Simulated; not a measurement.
## In2BAs3 and its competing phases

Computed with an electronic-structure code, DFT PBE, scalar-relativistic, plane waves, PAW. All cells share a 420 eV cutoff and Γ-centred k meshes spaced at most about 0.3 Å⁻¹ (about 0.25 or finer for metals, 2π included). No spin polarisation.

Formation energies are uncorrected and refer to the elements' standard structures at the same level.

Temperature and zero-point effects are left out. The reference form of As is held partly by dispersion forces, which this level lacks.

The competitors are the elements and 6 reference phases of this chemical system (from databases or known types: B6As, BAs, In3As, In3B, InAs, InB), relaxed at the same level; other known phases may be missing.

The candidate was reached from: Eu2Si3Au type (P-6m2).

```
In B As
1.0
     4.26818    0.00000    0.00000
    -2.13409    3.69635    0.00000
     0.00000    0.00000    8.85731
In B As
2 1 3
Direct
  0.66667 0.33333 0.22385
  0.66667 0.33333 0.77615
  0.00000 0.00000 0.00000
  0.00000 0.00000 0.50000
  0.33333 0.66667 0.00000
  0.33333 0.66667 0.50000
```

The lowest competing mixture at this composition:

```
phase      space group             source  share of atoms  ΔE_f (eV/atom)
   As                -            element          0.1389         -0.0010
 B6As   R-3m (No. 166)  Materials Project          0.1944          -0.174
 InAs  F-43m (No. 216)                COD          0.6667          -0.244
```

The lowest database cell of As (-0.0010) lies slightly below the reference, hence the non-zero entry.

Q: What are the hull's energy here, the candidate's formation energy and its margin?

A: The hull lies at -0.197 eV/atom, the weighted sum of the last column. The candidate has 0.632 eV/atom, which is 0.83 eV/atom above it. The candidate matches no cell in the subsets of the Crystallography Open Database and the Materials Project at hand. A phase this far over the hull is unlikely to be made. It holds As–As nets (shortest 2.46 Å).
